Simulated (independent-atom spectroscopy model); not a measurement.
X-ray fluorescence of NaNiAsO₄

Material: NaNiAsO₄, density 3.764 g/cm³ (from a DFT-relaxed cell). Calculated with the Sherman equation for a thick sample under monochromatic light: primary fluorescence only, ideal detector. Only a fixed set of main lines is modelled (Kα, Kβ; from Sc Lℓ, Lη, Lα, Lβ1-4,6,15, Lγ1-3; from Gd Mα and Mβ, which are rough), and Siegbahn partners within 80 eV are merged at their weighted mean. Lines under 1 keV or 0.3 % are left out.

Conditions: 17.479 keV photons, incidence 45°, take-off 45° from the surface.

```
energy (keV)  assignment  relative intensity  depth (μm)
       7.472    Ni Kα1,2                46.1          21
       8.265    Ni Kβ1,3                 7.3          24
      10.532    As Kα1,2               100.0          19
      11.724    As Kβ1,3                17.4          23
      11.864      As Kβ2                0.66          23
```

The depth is the 1/e sampling depth of each line in this geometry.

No peak is listed for Na, O: its lines are not excited, lie outside the range or fall under the cut.
